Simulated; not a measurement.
MnS:
```xyz
4
Lattice="1.8307 1.0570 5.9445 -1.8307 1.0570 5.9445 0.0000 -2.1140 5.9445" Properties=species:S:1:pos:R:3 pbc="T T T"
Mn     0.0000     0.0000     0.0000
S      0.0000     0.0000    13.3750
Mn     0.0000     0.0000     8.9167
S      0.0000     0.0000     4.4583
```
Starting moments (μB, in the order of the atoms Mn S Mn S): 4.5 0.0 -4.5 0.0.

Relaxed with r²SCAN.

Task: Map the electron localisation function on the plane through (0.000, 0.000, 0.000) spanned by u = [1, -1, 0] and v = [1, 1, -1] in lattice vectors, from the unnamed program at the r²SCAN level (PAW).

Result: x is the fraction of u, y of v (the angle between them is 90°; rows are the nearest grid lines); atoms in the plane: Mn at (0.00, 0.00), S at (0.50, 0.25), Mn at (0.00, 0.50), S at (0.50, 0.75).
```
|9985310111110135899|
|8764112344432114678|
|5542124677764212455|
|1112479999999742111|
|0114799988899974110|
|1147898510158987411|
|1147898400048987411|
|1136899854589986311|
|1112479999999742111|
|3221247889887421223|
|8764112344432114678|
|9975211111111125799|
|9975211111111125799|
|8764112344432114678|
|3221247889887421223|
|1112479999999742111|
|1136899854589986311|
|1147898400048987411|
|1147898510158987411|
|0114799988899974110|
|1112479999999742111|
|5542124677764212455|
|8764112344432114678|
|9985310111110135899|
```
Scale: ten equal steps from 0.001 (start of '0') to 0.905 (end of '9'), in the order '0123456789'; x runs from 0.000 to 1.00, y from 0.000 (bottom) to 1.00 (top).

The density is the valence pseudo-density with augmentation charge, so density and ELF within about 1 Å of a nucleus are not all-electron values.

Space group R-3m (nearly rock salt). The cell lies within 0.08 Å of space group Fm-3m (rock salt), so the lower symmetry may be a remainder of the relaxation or due to the spin order. Symmetry was held in the r²SCAN relaxation, as lowered by the spin order. Spin order of the final state: antiferromagnetic, chosen from 3 collinear starts compared on coarse meshes (ties went to the first, and starts can fall back to one state), not a proven ground state. Other orbital occupations within this spin state were not tried. No Hubbard U is applied.

Potentials: the later of the program's two PAW sets.
